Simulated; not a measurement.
This input for AcTe (CsCl-type structure) was spoiled on purpose:

```yaml
crystal:
  lattice:
    - [3.9993202083, 0.0, 0.0]
    - [0.0, 3.9993202083, 0.0]
    - [0.0, 0.0, 3.9993202083]
  atoms:
    - { symbol: Ac, position: [0.0, 0.0, 0.0] }
    - { symbol: Te, position: [0.5, 0.5, 0.5] }
basis:
  ecutwfc: 600
  ecutrho_ratio: 5
kpoints:
  mp_grid: { grid: [8, 8, 8] }
hamiltonian:
  xc: scan0x
scf:
  occupations: { method: gaussian, width: 0.05 }
  max_iter: 100
output:
  forces: true
  stress: true
```

Launched as:
```sh
dft run input.yaml --threads 4 --pin off --max-ram 4096MiB --backend cpu --events-out ev --progress --plain --runs-dir out
```

**Question.** What is wrong with it?

**Answer.** An unknown functional. Against the sound input: hamiltonian.xc: "pbesol" → "scan0x" (the cap on iterations is only a precaution).

What the program printed:

```
Error: YAML parse error: error: line 15 column 7: hamiltonian.xc: unknown variant `scan0x`, expected one of `lda`, `lda-pw`, `pw92`, `pbe`, `pbesol`, `rpbe`, `revpbe`, `blyp`, `pbe0`, `revpbe0`, `b3lyp`, `b3lyp5`, `hse06`, `wpbeh`, `hiss`, `lc_wpbe`, `cam_b3lyp`, `hf`, `r2scan`, `r2scanh`, `r2scan0`, `r2scan50`
  --> <input>:15:7
   |
```

The input was refused before any iteration. It ran for 0.55 s on 4 threads of Arm Neoverse V1 (shared host), peak memory 0.021 GiB. The run before the change (PBEsol, 600 eV, 8×8×8 mesh) gave:

| run | P (GPa) | gap on the mesh (eV) | cell moment (μB) | largest force component (eV/Å) |
| --- | --- | --- | --- | --- |
| sound | 0.0 | metal | – | 0.000 |

This is a trial structure made by placing the elements on a prototype's sites, so it needn't be the stable form.

Of that run: The cell is a metal with an odd number of electrons, and spin polarisation wasn't tried.
